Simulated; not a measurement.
BeS:
Space group P6₃/mmc (No. 194); a = b = 3.283 Å, c = 5.225 Å, α = β = 90.00°, γ = 120.00°

| atom | site | symmetry | x | y | z |
|---|---|---|---|---|---|
| Be | 2a | -3m. | 0.0000 | 0.0000 | 0.0000 |
| S | 2c | -6m2 | 0.3333 | 0.6667 | 0.2500 |

This is the HSE06-relaxed structure.

All from HSE06 in a plane-wave PAW code, unless another level is named. Give the band gap.

2.25 eV (indirect).

Next, the smallest direct gap on the standard path?

4.45 eV.

What about the valence-band maximum?

at Γ.

What about the conduction-band minimum?

at K (2 equivalent valleys).

Space group P6_3/mmc (NiAs type). The cell is a constructed one: a structure type filled with these elements; neither database checked (COD, Materials Project) lists it. COD files the formula under space group No. 216, so this cell is another polymorph or a model. Whether it is the stable phase at ambient conditions was not checked. The HSE06 relaxation kept the symmetry of its start; its stability against distortions is not shown here. The hybrid was solved on a coarse mesh, the path and, where they were found, the r²SCAN edge points; its band edges are the extreme levels among these.

Potentials: the later of the program's two PAW sets.
